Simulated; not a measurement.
BaNaSbSe₃: Electric field gradients

The cell is a refined structure from the COD whose atoms were relaxed with PBE, the cell held.

```
CELL_PARAMETERS angstrom
6.29100 0.00000 0.00000
0.00000 14.80000 0.00000
-2.15498 0.00000 7.77903
ATOMIC_POSITIONS crystal
Na 0.74793 0.28552 0.07449
Na 0.25207 0.78552 0.42551
Na 0.25207 0.71448 0.92551
Na 0.74793 0.21448 0.57449
Ba 0.17449 0.42030 0.77988
Ba 0.82551 0.92030 0.72012
Ba 0.82551 0.57970 0.22012
Ba 0.17449 0.07970 0.27988
Sb 0.37723 0.40098 0.33865
Sb 0.62277 0.90098 0.16135
Sb 0.62277 0.59902 0.66135
Sb 0.37723 0.09902 0.83865
Se 0.26013 0.27815 0.10381
Se 0.73987 0.77815 0.39619
Se 0.73987 0.72185 0.89619
Se 0.26013 0.22185 0.60381
Se 0.19580 0.61903 0.60534
Se 0.80420 0.11903 0.89466
Se 0.80420 0.38097 0.39466
Se 0.19580 0.88097 0.10534
Se 0.30159 0.54462 0.14342
Se 0.69841 0.04462 0.35658
Se 0.69841 0.45538 0.85658
Se 0.30159 0.95538 0.64342
```

Atom numbers follow the list; atoms alike are taken as one site, whose name carries the number of the first.

Level of theory: DFT, r2SCAN, plane waves and PAW, scalar-relativistic, 500 eV cutoff, Γ-centred 5×2×4 k-points, Fermi–Dirac smearing 0.02 eV.

C_Q = eQV_zz/h, which is 24.18 MHz for Q = 1 b and V_zz = 10²¹ V/m²; η = (V_xx − V_yy)/V_zz. Directions are in the Cartesian axes of the cell vectors above, for the atom listed; none is given where the gradient is under 0.02 or η is above 0.95.

```csv
site,first atom,first shell,V_zz (10²¹ V/m²),η,"direction of V_zz (x, y, z)"
Na,1,5 Se at 2.88–3.17 Å,-1.06,0.79,-0.33 0.68 0.66
Ba,5,7 Se at 3.23–3.40 Å,-2.54,0.28,0.91 -0.22 0.34
Sb,9,3 Se at 2.59–2.62 Å,-21.4,0.22,-0.57 0.16 0.80
Se13,13,"1 Sb at 2.59 Å, 2 Na at 3.14–3.17 Å; also 2 Ba at 3.29–3.37 Å, 1 Sb at 3.60 Å",34.8,0.14,0.07 0.72 0.69
Se17,17,"1 Sb at 2.62 Å, 2 Na at 2.88–2.93 Å; also 2 Ba at 3.28–3.40 Å, 1 Sb at 3.76 Å",34.4,0.13,0.97 -0.16 0.16
Se21,21,"1 Sb at 2.61 Å, 1 Na at 3.04 Å, 2 Ba at 3.23–3.26 Å; also 1 Ba at 3.37 Å, 1 Sb at 4.21 Å",33.8,0.08,-0.06 0.82 -0.56
```

At Se13, Se17 and Se21 V_zz points along its shortest bond, to Sb (within 3°) in each case. At Sb V_zz stands upright on the plane through its three neighbours (within 12°).

The largest force is 0.3 eV/Å, so the atoms aren't at the calculated equilibrium and relaxing them would move these values. Without spin–orbit coupling (the program notes it for Ba and Sb) the gradients can shift by some per cent, and by up to a factor of two, as the program warns. With these PAW files V_zz is typically within 2 to 3 % of all-electron values, but misses above 10 % occur on Sb.

Hardware: 4 threads of Intel Xeon Platinum 8488C (Sapphire Rapids) (x86_64; 48 cores open to the job, memory cap 8.0 GiB, no GPU), a shared host with a load of 0.3 a core. Wall time 1.7 min, CPU time 6.8 min, peak memory 6.5 GiB.
